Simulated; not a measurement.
In the unnamed program at the r²SCAN level (PAW), Ti in the hexagonal phase (P6/mmm; Ti on 1a, Ti on 2d) relaxes to a = 4.568 Å, c = 2.824 Å.

Electronic character: metallic (no gap).

The bulk modulus is 118 GPa. The relaxed-ion elastic constants in GPa are C11 = 208, C12 = 84.5, C13 = 52.7, C33 = 266, C44 = 62.9. The elastic constants imply a Debye temperature near 494 K. The highest mode at Γ lies at 234 cm^-1.

This is a known high-pressure phase of the composition, computed here at zero pressure and temperature. Symmetry was held in the r²SCAN relaxation; of distortions, only those at the zone centre were tested. The run is not spin-polarised. As this level gives no gap, shear constants depend on the k-mesh and smearing (Fermi–Dirac, 0.1 eV here). As this level gives no gap, phonon frequencies hold no LO–TO term and depend on the k-mesh and smearing (Fermi–Dirac, 0.1 eV here). Axis ratios of metals converge slowly with the k-mesh, so a and c are less sure than the volume.

Potentials: the later of the program's two PAW sets.
